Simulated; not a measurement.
Input file for the program:

Input:
```yaml
crystal:
  lattice:
    - [3.6500001196, 0.0, 0.0]
    - [-1.8250000598, 3.1609928274, 0.0]
    - [0.0, 0.0, 5.73415]
  atoms:
    - { symbol: Y, position: [0.3333333333, 0.6666666667, 0.75] }
    - { symbol: Y, position: [0.6666666667, 0.3333333333, 0.25] }
kpoints:
  mp_grid: { grid: [10, 10, 6] }
basis: { xc_grid: 2 }
hamiltonian:
  xc: pbesol
  pseudopotentials: { paw: { folder: ./paw }, kind: paw }
scf:
  occupations: { method: gaussian, width: 0.1 }
relax:
  f_tol: 0.02
  max_steps: 150
  cell: {}
output: { eigenvalues: true }
```

Output (shortened):

```
Pseudopotential: Y, paw, valence charge 11
Functional definition: PBEsol
Crystal: 2 atoms, lattice volume = 66.158 Å³
Basis set: ecut = 420 eV, 1291 PW (Γ), exchange–correlation on 50×50×80 points (8 copies of the dense FFT grid, shifted against one another)
Bands: 15, of which v1, the nominal top of the filled ones, is band 11 counted from 1 (10 counted from 0)
Symmetry: 24 space group operations
Space group: P63/mmc (ITA 194), of the structure as read, at distance tolerance 4.0e-5 Å
k-points: 56 of 600
SCF iter   1: F=—  HF=-7590.240793 eV  |F-HF|=—  |Δ(HF+E_count)|=         —  Δρ=1.37e-2  dr2=2.02e-1  ethr=3.10e-3  ⟨swp⟩=4.4  Hψ=3653  notcnv=0
preconditioner: auto → Kerker (q_TF=auto, 2.271 Å⁻¹)
SCF iter   2: F=—  HF=-7590.198837 eV  |F-HF|=—  |Δ(HF+E_count)|=   4.20e-2  Δρ=8.69e-3  dr2=8.15e-2  ethr=9.20e-4  ⟨swp⟩=1.9  Hψ=1395  notcnv=0  defer=8
SCF iter   3: F=—  HF=-7590.172623 eV  |F-HF|=—  |Δ(HF+E_count)|=   2.62e-2  Δρ=1.35e-3  dr2=1.23e-3  ethr=3.70e-4  ⟨swp⟩=3.0  Hψ=1656  notcnv=0  defer=8
SCF iter   4: F=—  HF=-7590.172572 eV  |F-HF|=—  |Δ(HF+E_count)|=   5.01e-5  Δρ=2.06e-4  dr2=2.51e-5  ethr=5.58e-6  ⟨swp⟩=1.8  Hψ=976  notcnv=0  defer=8
SCF iter   5: F=—  HF=-7590.172565 eV  |F-HF|=—  |Δ(HF+E_count)|=   7.32e-6  Δρ=4.77e-5  dr2=1.02e-6  ethr=1.14e-7  ⟨swp⟩=2.0  Hψ=1445  notcnv=0  defer=8
SCF iter   6: F=-7590.172565 eV  HF=-7590.172565 eV  |F-HF|=5.17e-9  |Δ(HF+E_count)|=   1.28e-7  Δρ=8.30e-6  dr2=3.43e-8  ethr=4.55e-10  ⟨swp⟩=5.4  Hψ=3766  notcnv=0
SCF 1 converged in 6 iterations: F = -7590.172565 eV  dr2 = 3.43e-8
relax step   1: F+E_penalty+E_count = -7590.17256524 eV  Δ(F+E_penalty+E_count) = +0.000e0 eV  max|allowed force component| = 2.544e-17 eV/Å  Δτ_max = 0.0000 Å  P = -2.199 GPa  Ω = 66.158 Å³  (6 SCF iters, dr2 threshold 1.00e-7 eV, accepted)
Crystal: 2 atoms, lattice volume = 62.507 Å³
Basis set: ecut = 420 eV, 1207 PW (Γ), exchange–correlation on 50×50×80 points (8 copies of the dense FFT grid, shifted against one another)
iter 1 solved again at ethr=1.51e-6 eV; its pass at ethr=3.10e-3 eV (dr2=3.33e-4 eV) is discarded
SCF iter   1: F=—  HF=-7590.200084 eV  |F-HF|=—  |Δ(HF+E_count)|=         —  Δρ=8.50e-4  dr2=2.69e-4  ethr=1.51e-6  ⟨swp⟩=2.0  Hψ=6225  notcnv=0
preconditioner: auto → Kerker (q_TF=auto, 2.292 Å⁻¹)
SCF iter   2: F=—  HF=-7590.200083 eV  |F-HF|=—  |Δ(HF+E_count)|=   1.17e-6  Δρ=4.75e-4  dr2=8.94e-5  ethr=1.22e-6  ⟨swp⟩=1.0  Hψ=840  notcnv=0
SCF iter   3: F=—  HF=-7590.200091 eV  |F-HF|=—  |Δ(HF+E_count)|=   8.89e-6  Δρ=5.26e-5  dr2=1.81e-6  ethr=4.06e-7  ⟨swp⟩=2.5  Hψ=1440  notcnv=0
SCF iter   4: F=-7590.200092 eV  HF=-7590.200092 eV  |F-HF|=9.17e-9  |Δ(HF+E_count)|=   4.89e-8  Δρ=1.04e-5  dr2=6.75e-8  ethr=9.09e-10  ⟨swp⟩=5.1  Hψ=3826  notcnv=0
SCF 2 converged in 4 iterations: F = -7590.200092 eV  dr2 = 6.75e-8
relax step   2: F+E_penalty+E_count = -7590.20009151 eV  Δ(F+E_penalty+E_count) = -2.753e-2 eV  max|allowed force component| = 9.252e-18 eV/Å  Δτ_max = 0.0000 Å  P = +0.071 GPa  Ω = 62.507 Å³  energy of the carried Pulay correction = +9.329e-5 eV  (4 SCF …
Crystal: 2 atoms, lattice volume = 62.593 Å³
iter 1 solved again at ethr=9.40e-8 eV; its pass at ethr=3.10e-3 eV (dr2=2.07e-5 eV) is discarded
SCF iter   1: F=—  HF=-7590.200271 eV  |F-HF|=—  |Δ(HF+E_count)|=         —  Δρ=8.77e-5  dr2=3.38e-6  ethr=9.40e-8  ⟨swp⟩=3.2  Hψ=5940  notcnv=0
preconditioner: auto → Kerker (q_TF=auto, 2.292 Å⁻¹)
SCF iter   2: F=—  HF=-7590.200272 eV  |F-HF|=—  |Δ(HF+E_count)|=   8.48e-7  Δρ=5.34e-5  dr2=1.32e-6  ethr=1.54e-8  ⟨swp⟩=1.0  Hψ=840  notcnv=0
SCF iter   3: F=-7590.200271 eV  HF=-7590.200271 eV  |F-HF|=3.64e-12  |Δ(HF+E_count)|=   6.02e-8  Δρ=4.58e-6  dr2=8.74e-9  ethr=3.09e-10  ⟨swp⟩=3.2  Hψ=3479  notcnv=0
SCF 3 converged in 3 iterations: F = -7590.200271 eV  dr2 = 8.74e-9
relax step   3: F+E_penalty+E_count = -7590.20027146 eV  Δ(F+E_penalty+E_count) = -1.799e-4 eV  max|allowed force component| = 9.252e-18 eV/Å  Δτ_max = 0.0000 Å  P = +0.012 GPa  Ω = 62.593 Å³  energy of the carried Pulay correction = +9.103e-5 eV  (3 SCF …
Crystal: 2 atoms, lattice volume = 62.593 Å³
iter 1 solved again at ethr=1.89e-7 eV; its pass at ethr=3.10e-3 eV (dr2=4.15e-5 eV) is discarded
SCF iter   1: F=—  HF=-7590.200172 eV  |F-HF|=—  |Δ(HF+E_count)|=         —  Δρ=2.01e-5  dr2=3.59e-8  ethr=1.89e-7  ⟨swp⟩=3.1  Hψ=6285  notcnv=0
preconditioner: auto → Kerker (q_TF=auto, 2.292 Å⁻¹)
SCF iter   2: F=—  HF=-7590.200173 eV  |F-HF|=—  |Δ(HF+E_count)|=   1.01e-6  Δρ=1.03e-5  dr2=1.06e-8  ethr=1.63e-10  ⟨swp⟩=2.1  Hψ=1441  notcnv=0
SCF iter   3: F=—  HF=-7590.200173 eV  |F-HF|=—  |Δ(HF+E_count)|=   4.91e-9  Δρ=5.88e-7  dr2=2.35e-10  ethr=4.80e-11  ⟨swp⟩=2.0  Hψ=1450  notcnv=0
SCF iter   4: F=-7590.200173 eV  HF=-7590.200173 eV  |F-HF|=6.37e-12  |Δ(HF+E_count)|=  2.73e-11  Δρ=2.11e-7  dr2=1.49e-11  ethr=1.00e-12  ⟨swp⟩=6.1  Hψ=3815  notcnv=0
SCF 4 converged in 4 iterations: F = -7590.200173 eV  dr2 = 1.49e-11
relax step   4: F+E_penalty+E_count = -7590.20017322 eV  Δ(F+E_penalty+E_count) = +9.824e-5 eV  max|allowed force component| = 9.252e-18 eV/Å  Δτ_max = 0.0000 Å  P = +0.012 GPa  Ω = 62.593 Å³  stress off target by 3.79e-2 GPa  SCF on the basis re-selected at …
basis re-selected at this cell: Δ(F+E_penalty+E_count) = +9.824e-5 eV, ΔP = +0.001 GPa vs the last step
the relaxation is at rest under the 24 symmetry operations that the run kept from its start: a minimum is not shown …
SCF converged after 4 iterations
Stability not checked: this state was not tested for a lower state beside it, because too few of the mixer's solves of this state at the end of the SCF gave a …
Free energy (F): -7590.200173 eV
Harris-Foulkes:  -7590.200173 eV  (|F-HF|=6.37e-12)
Internal energy: -7590.186111 eV  (E = F + TS)
E sigma→0 (E₀):  -7590.193142 eV
Entropy (-TS):   -0.014062 eV (-7.031 meV/atom)
Fermi energy:    9.815347 eV
--- Per-component energies (eV) ---
  E_band       = -230.304789
  E_kinetic    = 631.596039
  E_local      = -1172.318341  (includes V_loc(G=0)·N_el)
  E_nonlocal   = 57.283544
  E_hartree    = 370.665032
  E_xc         = -353.836283
  E_vxc        = -408.989163  (∫ρ·V_xc dr)
  E_paw        = -5527.701693  (= ΣΔE_a)
  E_vpaw       = -79.206917  (= ΣTr[D̂ρ^β])
  E_aug_tail   = 0.000046  (compensation charges beyond the density's cutoff)
  E_ewald      = -1596.172001
  E_core_change = 0.297547  (= ΣΔE_core)
  E_smearing   = -0.014062  (= −TS)
  E_closure    =  0.000000  (closes the sum)
  Σ components = -7590.200173   (vs F -7590.200173, Δ=0.00e0)
  [band-id]    e_kinetic+e_local+e_nonlocal+2·e_hartree+e_vxc+e_vpaw+e_augmentation_tail = -230.304728   (vs E_band -230.304789, Δ=6.10e-5)
--- Forces (eV/Å), atoms counted from 1 ---
  atom   1  Y      0.00000000     0.00000000     0.00000000
  atom   2  Y      0.00000000     0.00000000     0.00000000
  max |Σ_I F_I| component: 2.78e-17 eV/Å
--- Stress (GPa, compression-positive) ---
        0.036983       0.000000       0.000000
        0.000000       0.036983       0.000000
        0.000000       0.000000      -0.037884
  P = ⅓ Tr σ = 0.0120 GPa (0.120 kbar)
--- Band table (eV; the first three rows and the last of 56) ---
  k-point 0: bands = ["-32.6348", "-32.5376", "-13.0202", "-12.4565", "-12.4565", "-12.3435", "-12.3435", "-12.2916", "5.0832", "7.8994", "10.9618", "11.5692", "11.5692", "12.0206", "12.2425"]
  k-point 1: bands = ["-32.6284", "-32.5442", "-12.9744", "-12.4490", "-12.4490", "-12.3511", "-12.3511", "-12.3437", "5.2781", "7.7934", "10.7610", "11.4575", "11.4575", "11.8297", "12.0689"]
  k-point 2: bands = ["-32.6107", "-32.5622", "-12.8472", "-12.4835", "-12.4284", "-12.4284", "-12.3719", "-12.3719", "5.8246", "7.3570", "10.5881", "11.3529", "11.3693", "11.3693", "11.7311"]
  k-point 55: bands = ["-32.5402", "-32.5402", "-12.8785", "-12.8785", "-12.6766", "-12.6766", "-12.4134", "-12.4134", "9.0563", "9.0563", "9.7432", "9.7432", "10.2882", "10.2882", "12.6174"]
--- Relaxed structure (3 steps of the walk, 3 accepted, 1 SCFs on fresh bases) ---
  F+E_penalty+E_count = -7590.20017322 eV   max|allowed force component| = 9.252e-18 eV/Å   (the final SCF, on the basis selected at the relaxed cell)
  cell:  # Å, volume = 62.5934 Å³
    - [3.602165837672056, 0.0, 0.0]
    - [-1.801082918836028, 3.119567124068453, 0.0]
    - [0.0, 0.0, 5.570199026215802]
  atoms:
    - { symbol: Y, position: [0.33333333333333326, 0.6666666666666665, 0.75] }
    - { symbol: Y, position: [0.6666666666666665, 0.33333333333333326, 0.24999999999999997] }
```

Cost: around 9 core-seconds (rough) on shared cores.

Space group P6_3/mmc (hcp (Mg type)). The PBEsol relaxation kept the symmetry of its start. No spin polarisation was allowed. Spin–orbit coupling is left out wherever it is not named.

Potentials: the earlier of the program's two PAW sets. The files were generated under PBE; for other functionals the program regenerates the frozen cores, and for LDA and PBEsol the local potential too.

The program is a plane-wave DFT code.
